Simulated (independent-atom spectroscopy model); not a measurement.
Model calculation of the specular X-ray reflectivity by Parratt recursion with Névot-Croce roughness and Henke factors; no beam divergence or background; θ is the grazing angle of incidence, not 2θ. Photon energy 8047.8 eV (λ = 1.5406 Å).

Question: A film of WS₂ lies on Si (density 2.33 g/cm³, roughness 0.37 nm). What thickness, density and surface roughness give this curve?

(θ (°), log₁₀ R): (0.090, -0.02), (0.130, -0.02), (0.170, -0.03), (0.210, -0.04), (0.250, -0.06), (0.290, -0.08), (0.330, -0.14), (0.370, -0.38), (0.410, -1.19), (0.450, -0.94), (0.490, -1.51), (0.530, -1.90), (0.570, -1.51), (0.610, -1.75), (0.650, -2.57), (0.690, -2.24), (0.730, -2.00), (0.770, -2.25), (0.810, -3.03), (0.850, -2.70), (0.890, -2.40), (0.930, -2.56), (0.970, -3.22), (1.010, -3.21), (1.050, -2.77), (1.090, -2.80), (1.130, -3.27), (1.170, -3.73), (1.210, -3.16), (1.250, -3.03), (1.290, -3.31), (1.330, -3.97), (1.370, -3.61), (1.410, -3.30), (1.450, -3.39), (1.490, -3.89), (1.530, -4.10), (1.570, -3.62), (1.610, -3.54), (1.650, -3.82), (1.690, -4.38), (1.730, -4.02), (1.770, -3.75), (1.810, -3.84), (1.850, -4.29), (1.890, -4.46), (1.930, -4.04), (1.970, -3.95), (2.010, -4.20), (2.050, -4.67)

Answer: The curve was made with thickness 24 nm, density 7.45 g/cm³ and roughness 0.15 nm. In a fit the fringe spacing fixes the thickness, the fringe contrast, and the critical angle where the film's is the higher one, the density, and the decay at high angle the roughness. Three successive clear minima on this grid, from 1.53° to 1.89°, give λ/(2Δsin θ) ≈ 25 nm without a refraction correction.
